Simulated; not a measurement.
Formation energy of AuCu3-type RaGe3

Method: PBE, scalar-relativistic; no spin polarisation; PAW, 600 eV, 8×8×8 k-mesh, Gaussian smearing of 0.05 eV; PAW files: the program's generated set soft_2.

This is a trial structure made by placing the elements on a prototype's sites, so it needn't be the stable form.

It takes space group Pm-3m (No. 221, cubic). The conventional cell has a = 4.755 Å, b = 4.755 Å, c = 4.755 Å, α = 90.00°, β = 90.00°, γ = 90.00°. Ra (site symmetry m-3m) is surrounded by 12 Ge at 3.36 Å. Ge (site symmetry 4/mmm) is surrounded by 4 Ra at 3.36 Å and 8 Ge at 3.36 Å. (Shells end 15 % past the nearest neighbour.)

The elements were computed in their standard states with the same datasets, cutoff and functional (metals past bismuth relaxed, though not below 94.5 % of their measured volumes, the rest of the way estimated from pressure and bulk modulus). Absolute energies hang on the potentials; compare differences alone.

Energy of the relaxed cell (4 atoms, smearing extrapolated to zero): -28242.656 eV. Elements, in eV/atom: Ra -15358.192, Ge -4294.985.

Question: What is the formation energy?

Answer: [-28242.656 − (1 × -15358.192 + 3 × -4294.985)] / 4 = 0.12 eV/atom, or 12 kJ per mole of atoms.

The value is for 0 K, without zero-point energy. A positive value means that this structure is unstable even against the elements at this level.

Scalar-relativistic only: spin–orbit splittings of the heavy atoms' levels are missing.

Run times: 8 of the runs behind this (PBE single point; inputs of 4 atoms) needed 11 to 40 s of wall time each (median 11 s), on 2 threads (processor not recorded). The program was a development build.
